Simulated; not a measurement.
CaO:
```cif
data_Ca2O2
_chemical_formula_sum 'Ca2 O2'
_space_group_name_H-M_alt 'P63/mmc'
_space_group_IT_number 194
_space_group_name_Hall '-P 6c 2c'
_cell_length_a 3.98094
_cell_length_b 3.98094
_cell_length_c 4.77007
_cell_angle_alpha 90.000
_cell_angle_beta 90.000
_cell_angle_gamma 120.000
loop_
_atom_site_label
_atom_site_type_symbol
_atom_site_symmetry_multiplicity
_atom_site_Wyckoff_symbol
_atom_site_fract_x
_atom_site_fract_y
_atom_site_fract_z
_atom_site_occupancy
Ca1 Ca 2 d 0.66667 0.33333 0.25000 1
O1 O 2 c 0.33333 0.66667 0.25000 1
```

Relaxed at zero pressure with DFT-r²SCAN with PAW potentials.

**Question.** The volume is raised by 3 % and shape and atoms relax at that volume. What pressure results, and how do the axes share the change?

**Answer.** -2.6 GPa; a 1.1 %, b 1.1 %, c 0.8 %; the energy rises by 4 meV/atom.

**Question.** The gap sampled on the k-mesh is 3.63 eV before. And after?

**Answer.** 3.52 eV.

**Question.** Give the new structure.

**Answer.** 
Space group P6₃/mmc (No. 194); a = 4.0239 Å, b = 4.0239 Å, c = 4.8087 Å, α = 90.00°, β = 90.00°, γ = 120.00°

```tsv
atom	site	symmetry	x	y	z
Ca	2d	-6m2	0.6667	0.3333	0.2500
O	2c	-6m2	0.3333	0.6667	0.2500
```

The phase is kept; no other phase was compared at this pressure.

Space group P6_3/mmc. The start of the workflow was typed in or built on a structure type; the Crystallography Open Database copy checked does not list it. It is not the phase usual at ambient conditions (space group No. 225). The r²SCAN relaxation kept the symmetry of its start; whether a distortion lowers the energy is not shown.

Potentials: the later of the program's two PAW sets.
